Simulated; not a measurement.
# Relativistic treatment of ThP

```xyz
2
Lattice="0.0000 2.9337 2.9337 2.9337 0.0000 2.9337 2.9337 2.9337 0.0000" Properties=species:S:1:pos:R:3 pbc="T T T"
Th    2.9337    2.9337    2.9337
P     0.0000    0.0000    0.0000
```

Atom numbers follow the list: Th1, P2.

Structure from Materials Project entry mp-931 (possibly hypothetical), not relaxed further.

One fixed cell is solved with PBEsol by all-electron LAPW under different relativistic treatments. Pressure is positive in compression.

Numerical set-up: a Γ-centred 11×11×11 k mesh, Fermi–Dirac smearing of 0.08 eV, basis error target 0.5 meV/atom, no spin polarisation.

| setting | P (GPa) |
| --- | --- |
| scalar-relativistic | -3.73 |
| non-relativistic | ? |
| with spin–orbit coupling | ? |
| scalar-relativistic, point nuclei | -3.74 |

(1) What belongs in the row "non-relativistic", column "P (GPa)"?

(2) Fill in "P (GPa)" for the row "with spin–orbit coupling".

Results:

(1) 3.19.

(2) -3.98.

Time and hardware: 4 timed runs behind this (inputs of 2 atoms) needed 13 s to 2.7 min of wall time each, on one thread (processor not recorded). The program was a development build.
